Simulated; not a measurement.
ZnF2 (rutile), relaxed with r²SCAN (plane waves, PAW): a = b = 4.7027 Å, c = 3.1276 Å, α = β = γ = 90.00°.

| Item | Value |
|---|---|
| gap (eV) | 4.28 |
| B₀ by P(V) fit (GPa) | 114 |

### Question
The same phase is relaxed and computed with HSE06 in the same code. What are the cell and these values now?

### Answer
a = 4.741 Å, b = 4.741 Å, c = 3.142 Å, α = 90.00°, β = 90.00°, γ = 90.00°.

gap (eV): 6.10
B₀ by P(V) fit (GPa): 102

All cells were relaxed under the symmetry of their starts (and spin orders); stability against distortions was not tested throughout.

Potentials: the later of the program's two PAW sets.

The program is a plane-wave DFT code.
